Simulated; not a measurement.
# KCmS₂ (NaFeO2-type structure)

Method: PBE, scalar-relativistic; collinear spin; PAW, 420 eV, Γ-centred 6×6×6 mesh, 0.05 eV Gaussian smearing. The datasets are the program's generated set soft_2.

```
K Cm S
1.0
     2.07047    1.19539    7.37236
    -2.07047    1.19539    7.37236
     0.00000   -2.39077    7.37236
K Cm S
1 1 2
Direct
  0.50000 0.50000 0.50000
  0.00000 0.00000 0.00000
  0.26526 0.26526 0.26526
  0.73474 0.73474 0.73474
```

This is a trial structure made by placing the elements on a prototype's sites, so it needn't be the stable form.

The geometry is fixed. Moments are started on Cm in several ways. q is the propagation vector of an order in a doubled cell, in units of this cell's reciprocal vectors; doubled cells take an equivalent mesh or are counted from a ferromagnetic run in the same cell, unless said otherwise. Energies count from the first row, the state in which the cell was relaxed.

The starts:
- ferromagnetic
- no spin polarisation
- antiparallel, q = (0, 0, 1/2)
- antiparallel, q = (0, 1/2, 1/2)
- antiparallel, q = (1/2, 1/2, 1/2)

Q: Which start ends lowest?

A: Lowest, alike within 0.5 meV/atom: antiparallel, q = (0, 0, 1/2); antiparallel, q = (0, 1/2, 1/2).

```csv
start,largest typed moment (μB),ΔE (meV/atom),gap on the mesh (eV),P (GPa),final spin moments (μB)
ferromagnetic,7.30*,0.0,1.59,0.0,Cm 6.64
no spin polarisation,0.00,1331.8,metal,-3.9,none
"antiparallel, q = (0, 0, 1/2)",7.00,-5.3,1.96,-0.1,"Cm 6.61, -6.61"
"antiparallel, q = (0, 1/2, 1/2)",7.00,-5.2,1.96,-0.1,"Cm 6.61, -6.61"
"antiparallel, q = (1/2, 1/2, 1/2)",7.00,-0.1,1.65,0.0,"Cm 6.64, -6.64"
```

A star marks runs that didn't start from the typed moments alone: they went on from the state of an earlier run.

The atoms aren't at rest in: no spin polarisation (forces up to 0.73 eV/Å), so relaxing would lower that row.

The row without spin polarisation prices the pairing of the open shell's electrons, not a magnetic ordering energy.

Only orders that fit these small cells were tried, so the real crystal's order may be another.

Hund's first rule gives Cm³⁺ with 7 f electrons 7 unpaired spins, a spin moment of 7 μB; the run has 6.61 μB on Cm (atomic spheres) and 7.20 f electrons on orthogonalised orbitals. The moment is close to the ion's, so in this run the shell is localised and nearly fully polarised.

Semilocal functionals without a U place occupied f levels too high and empty ones too low, so gaps that touch them come out too small. These numbers lack spin–orbit coupling. Site moments are of spin, integrated over atomic spheres.

The open shells may stand above their lowest state.

Cost: 7 of the runs behind this (inputs of 4 to 8 atoms) took 3.4 s to 3.5 min of wall time each (median 13 s), on 2 threads of Arm Neoverse V1. Of these: PBE fixed-volume relaxation (4 atoms), 9.5 s; PBE single point (5 runs, 4 to 8 atoms), 3.4 to 32 s each. Launch command: `dft run input.yaml --threads 2 --pin off --max-ram 3072MiB --backend cpu --events-out ev --progress --plain --runs-dir out`. The times give a sense of scale, and aren't a controlled comparison. The hosts were shared, so the times are rough. The program was a development build.
